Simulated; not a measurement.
A starting guess for GdN:

```
CELL_PARAMETERS angstrom
      0.00000     2.49950     2.49950
      2.49950     0.00000     2.49950
      2.49950     2.49950     0.00000
ATOMIC_POSITIONS crystal
  Gd 0.00000 0.00000 0.00000
  N  0.50000 0.50000 0.50000
```
Starting moments (μB, in the order of the atoms Gd N): 7.0 0.0.

Question: What pressure does the unnamed program at the PBE level (PAW) find here?

Answer: -1.4 GPa.

Question: Cell and atoms are relaxed under the start's symmetry. What changes?

Answer: The volume shrinks by 0.9 % and the energy changes by -1 meV/atom; space group Fm-3m. Structure at the end of this first relaxation, on a coarse k-mesh:
```
CELL_PARAMETERS angstrom
      0.00000     2.49164     2.49164
      2.49164     0.00000     2.49164
      2.49164     2.49164     0.00000
ATOMIC_POSITIONS crystal
  Gd 0.00000 0.00000 0.00000
  N  0.50000 0.50000 0.50000
```

The PBE relaxation kept the symmetry of its start. The runs shown start from the moments given; the last run of the workflow is ferromagnetic, chosen from 3 collinear starts compared on coarse meshes (ties went to the first, and starts can fall back to one state), not a proven ground state. Caveat: open 4f shells can settle in a state that is not the lowest. No Hubbard U is applied. Scalar-relativistic: spin–orbit coupling is off unless named, which matters more the heavier the elements.

Potentials: the later of the program's two PAW sets.
